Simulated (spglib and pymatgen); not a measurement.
Space group Pm-3m (No. 221); a = 3.984 Å, b = 3.984 Å, c = 3.984 Å, α = 90.00°, β = 90.00°, γ = 90.00°

| atom | site | symmetry | x | y | z |
|---|---|---|---|---|---|
| Sc | 1a | m-3m | 0.0000 | 0.0000 | 0.0000 |
| Pt | 3c | 4/mm.m | 0.0000 | 0.5000 | 0.5000 |

In a 2×2×2 supercell of the conventional cell, repeated periodically, the Pt atom at (0.0000, 0.5000, 0.5000) of the first cell is removed; no atom relaxes.

**Question.** Which space group has the crystal after this change?

**Answer.** Tetragonal, point group 4/mmm (order 16, from 48), Pearson symbol tP31. Sites in one of the equivalent settings:

Space group P4/mmm (No. 123); a = 7.9685 Å, b = 7.9685 Å, c = 7.9685 Å, α = 90.00°, β = 90.00°, γ = 90.00°

| atom | site | symmetry | x | y | z |
|---|---|---|---|---|---|
| Sc | 4j | m.2m | 0.2500 | 0.2500 | 0.0000 |
| Sc | 4k | m.2m | 0.2500 | 0.2500 | 0.5000 |
| Pt | 8s | .m. | 0.0000 | 0.2500 | 0.2500 |
| Pt | 8t | .m. | 0.2500 | 0.5000 | 0.2500 |
| Pt | 2f | mmm. | 0.0000 | 0.5000 | 0.0000 |
| Pt | 1c | 4/mmm | 0.5000 | 0.5000 | 0.0000 |
| Pt | 1b | 4/mmm | 0.0000 | 0.0000 | 0.5000 |
| Pt | 2e | mmm. | 0.0000 | 0.5000 | 0.5000 |
| Pt | 1d | 4/mmm | 0.5000 | 0.5000 | 0.5000 |

Coordinates from mp-481 of the Materials Project (computed, not measured). (spglib and pymatgen; tolerance 0.01 Å.)
